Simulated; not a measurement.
Input file for the program:

Input:
```yaml
crystal:
  lattice:
    - [8.2925004064, 0.0, 0.0]
    - [0.0, 4.013889308, 0.0]
    - [0.0, 0.0, 9.9367984088]
  atoms:
    - { symbol: Sb, position: [0.6275181396, 0.75, 0.3756309262] }
    - { symbol: Sb, position: [0.3724818604, 0.25, 0.6243690738] }
    - { symbol: Sb, position: [0.8724818604, 0.25, 0.8756309262] }
    - { symbol: Sb, position: [0.1275181396, 0.75, 0.1243690738] }
    - { symbol: S, position: [0.840993921, 0.75, 0.0487726254] }
    - { symbol: S, position: [0.159006079, 0.25, 0.9512273746] }
    - { symbol: S, position: [0.659006079, 0.25, 0.5487726254] }
    - { symbol: S, position: [0.340993921, 0.75, 0.4512273746] }
    - { symbol: I, position: [0.0111285221, 0.75, 0.6691849367] }
    - { symbol: I, position: [0.9888714779, 0.25, 0.3308150633] }
    - { symbol: I, position: [0.488871478, 0.25, 0.1691849367] }
    - { symbol: I, position: [0.5111285221, 0.75, 0.8308150633] }
kpoints:
  mp_grid: { grid: [4, 7, 3] }
  band_path:
    path:
      - [[0.0, 0.0, 0.0], [0.5, 0.0, 0.0], [0.5, 0.5, 0.0], [0.0, 0.5, 0.0], [0.0, 0.0, 0.0], [0.0, 0.0, 0.5], [0.5, 0.0, 0.5], [0.5, 0.5, 0.5], [0.0, 0.5, 0.5], [0.0, 0.0, 0.5]]  # Γ-X-S-Y-Γ-Z-U-R-T-Z
      - [[0.5, 0.0, 0.0], [0.5, 0.0, 0.5]]  # X-U
      - [[0.0, 0.5, 0.0], [0.0, 0.5, 0.5]]  # Y-T
      - [[0.5, 0.5, 0.0], [0.5, 0.5, 0.5]]  # S-R
      - [VBM, CBM]
    npoints: 9
basis: { xc_grid: 2 }
hamiltonian:
  xc: lda
  pseudopotentials: { kind: paw }
scf:
  n_extra_bands: 24
  convergence: { dr2_threshold: 0.0000000001 }
  occupations: { method: fixed }
checkpoint: { write: static.run }
output:
  forces: true
  stress: true
  eigenvalues: true
  cutoff_correction: 700 eV
  dos:
    e_range: [-15.0, 12.0]
    de: 0.05
    nscf_kmesh: { grid: [5, 11, 5] }
    projected: { site_lists: { cell: [I, S, Sb] } }
```

Output (shortened):

```
Pseudopotential: Sb, paw, valence charge 15
Pseudopotential: S, paw, valence charge 6
Pseudopotential: I, paw, valence charge 17
Functional definition: SPW92
Crystal: 12 atoms, lattice volume = 330.748 Å³
Basis set: ecut = 420 eV, 6483 PW (Γ), exchange–correlation on 120×54×144 points (8 copies of the dense FFT grid, shifted against one another)
Bands: 100, of which v1, the nominal top of the filled ones, is band 76 counted from 1 (75 counted from 0)
Symmetry: 8 space group operations
Space group: Pnma (ITA 62), of the structure as read, at distance tolerance 6.9e-5 Å
k-points: 24 of 84
SCF iter   1: F=—  HF=-58248.915333 eV  |F-HF|=—  |Δ(HF+E_count)|=         —  Δρ=6.20e-3  dr2=1.20e-1  ethr=1.77e-3  ⟨swp⟩=5.1  Hψ=7962  notcnv=0  defer=515
preconditioner: auto → Resta (q_TF=auto, 2.397 Å⁻¹)
SCF iter   2: F=—  HF=-58248.878337 eV  |F-HF|=—  |Δ(HF+E_count)|=   3.70e-2  Δρ=2.97e-3  dr2=1.42e-2  ethr=7.90e-5  ⟨swp⟩=2.0  Hψ=4139  notcnv=0  defer=523
SCF iter   3: F=—  HF=-58248.874252 eV  |F-HF|=—  |Δ(HF+E_count)|=   4.09e-3  Δρ=7.88e-4  dr2=1.79e-3  ethr=9.32e-6  ⟨swp⟩=2.0  Hψ=3393  notcnv=0  defer=528
SCF iter   4: F=—  HF=-58248.873920 eV  |F-HF|=—  |Δ(HF+E_count)|=   3.32e-4  Δρ=1.88e-4  dr2=8.98e-5  ethr=1.18e-6  ⟨swp⟩=2.0  Hψ=2575  notcnv=0  defer=528
SCF iter   5: F=—  HF=-58248.873918 eV  |F-HF|=—  |Δ(HF+E_count)|=   2.38e-6  Δρ=3.07e-5  dr2=4.13e-6  ethr=5.91e-8  ⟨swp⟩=2.2  Hψ=3040  notcnv=0  defer=413
SCF iter   6: F=—  HF=-58248.874014 eV  |F-HF|=—  |Δ(HF+E_count)|=   9.60e-5  Δρ=1.14e-5  dr2=5.23e-7  ethr=2.71e-9  ⟨swp⟩=2.0  Hψ=3345  notcnv=0  defer=408
SCF iter   7: F=—  HF=-58248.874014 eV  |F-HF|=—  |Δ(HF+E_count)|=   2.63e-8  Δρ=2.23e-6  dr2=2.70e-8  ethr=3.44e-10  ⟨swp⟩=2.0  Hψ=3345  notcnv=0  defer=408
SCF iter   8: F=—  HF=-58248.874014 eV  |F-HF|=—  |Δ(HF+E_count)|=  9.82e-10  Δρ=5.51e-7  dr2=1.22e-9  ethr=1.77e-11  ⟨swp⟩=2.0  Hψ=3320  notcnv=0  defer=408
SCF iter   9: F=-58248.874014 eV  HF=-58248.874014 eV  |F-HF|=5.09e-11  |Δ(HF+E_count)|=  1.16e-10  Δρ=1.54e-7  dr2=9.53e-11  ethr=1.00e-12  ⟨swp⟩=19.7  Hψ=17639  notcnv=0
SCF 1 converged in 9 iterations: F = -58248.874014 eV  dr2 = 9.53e-11
NSCF: frozen V_eff on 64 k-points
NSCF: frozen V_eff on 64 k-points
NSCF: frozen V_eff on 64 k-points
NSCF: frozen V_eff on 64 k-points
NSCF: frozen V_eff on 61 k-points
NSCF: frozen V_eff on 10 k-points
NSCF: frozen V_eff on 64 k-points
NSCF: frozen V_eff on 20 k-points
NSCF: frozen V_eff on 19 k-points
NSCF: frozen V_eff on 34 k-points
NSCF: frozen V_eff on 23 k-points
NSCF: frozen V_eff on 45 k-points
NSCF: frozen V_eff on 35 k-points
NSCF: frozen V_eff on 16 k-points
NSCF: frozen V_eff on 23 k-points
NSCF: frozen V_eff on 122 k-points
NSCF: frozen V_eff on 54 k-points
SCF converged after 9 iterations
Free energy (F): -58248.874014 eV
Harris-Foulkes:  -58248.874014 eV  (|F-HF|=5.09e-11)
Internal energy: -58248.874014 eV  (E = F + TS)
E sigma→0 (E₀):  -58248.874014 eV
Estimated correction to a cutoff of 700 eV: -0.017862 eV
Fermi energy:    7.589634 eV
--- Per-component energies (eV) ---
  E_band       = -2136.913166
  E_kinetic    = 2020.236057
  E_local      = -14493.420127  (includes V_loc(G=0)·N_el)
  E_nonlocal   = 1237.259054
  E_hartree    = 7011.965703
  E_xc         = -1448.345106
  E_vxc        = -1257.920813  (∫ρ·V_xc dr)
  E_paw        = -38613.164357  (= ΣΔE_a)
  E_vpaw       = -3666.999143  (= ΣTr[D̂ρ^β])
  E_aug_tail   = 0.000276  (compensation charges beyond the density's cutoff)
  E_ewald      = -13969.378459
  E_core_change = 5.972944  (= ΣΔE_core)
  E_smearing   =  0.000000  (= −TS)
  E_closure    = 0.000000  (closes the sum)
  Σ components = -58248.874014   (vs F -58248.874014, Δ=0.00e0)
  [band-id]    e_kinetic+e_local+e_nonlocal+2·e_hartree+e_vxc+e_vpaw+e_augmentation_tail = -2136.913290   (vs E_band -2136.913166, Δ=-1.25e-4)
--- Forces (eV/Å), atoms counted from 1 ---
  atom   1  Sb     0.00041687     0.00000000     0.00000203
  atom   2  Sb    -0.00041687     0.00000000    -0.00000203
  atom   3  Sb    -0.00041687     0.00000000     0.00000203
  atom   4  Sb     0.00041687     0.00000000    -0.00000203
  atom   5  S     -0.00001496     0.00000000    -0.00010679
  atom   6  S      0.00001496     0.00000000     0.00010679
  atom   7  S      0.00001496     0.00000000    -0.00010679
  atom   8  S     -0.00001496     0.00000000     0.00010679
  atom   9  I      0.00045154     0.00000000    -0.00018954
  atom  10  I     -0.00045154     0.00000000     0.00018954
  atom  11  I     -0.00045154     0.00000000    -0.00018954
  atom  12  I      0.00045154     0.00000000     0.00018954
  max |Σ_I F_I| component: 1.03e-18 eV/Å
--- Stress (GPa, compression-positive) ---
       -0.003035       0.000000       0.000000
        0.000000       0.000687       0.000000
        0.000000       0.000000       0.000944
  P = ⅓ Tr σ = -0.0005 GPa (-0.005 kbar)
--- Band table (eV; the first three rows and the last of 24) ---
  k-point 0: bands = ["-36.5803", "-36.5803", "-36.5801", "-36.5801", "-36.5790", "-36.5790", "-36.5784", "-36.5784", "-36.5188", "-36.5187", "-36.5181", "-36.5180", "-36.4873", "-36.4873", "-36.4870", "-36.4870", "-36.4761", "-36.4761", "-36.4759", …
  k-point 1: bands = ["-36.5803", "-36.5803", "-36.5801", "-36.5801", "-36.5790", "-36.5790", "-36.5784", "-36.5784", "-36.5187", "-36.5187", "-36.5181", "-36.5180", "-36.4873", "-36.4873", "-36.4870", "-36.4870", "-36.4761", "-36.4761", "-36.4759", …
  k-point 2: bands = ["-36.5802", "-36.5801", "-36.5800", "-36.5800", "-36.5791", "-36.5791", "-36.5785", "-36.5785", "-36.5187", "-36.5186", "-36.5181", "-36.5180", "-36.4874", "-36.4873", "-36.4871", "-36.4870", "-36.4760", "-36.4760", "-36.4758", …
  k-point 23: bands = ["-36.5795", "-36.5795", "-36.5794", "-36.5794", "-36.5791", "-36.5791", "-36.5789", "-36.5789", "-36.5184", "-36.5184", "-36.5183", "-36.5183", "-36.4874", "-36.4874", "-36.4874", "-36.4874", "-36.4755", "-36.4755", "-36.4754", …
```

Cost: about 9 core-minutes (a rough figure) on shared cores.

The workflow started from a Materials Project entry (that database holds measured and hypothetical structures alike); the Crystallography Open Database files this formula in space group No. 62, but the cells were not matched. Whether it is the stable phase at ambient conditions was not checked. The cell was relaxed with LDA under the symmetry of its start; whether a distortion lowers the energy is not shown. A crystal of weakly bound chains computed without a dispersion correction: the cell and the soft elastic constants depend strongly on that. Spin–orbit coupling is left out wherever it is not named.

Potentials: the later of the program's two PAW sets.

The program is a plane-wave DFT code.
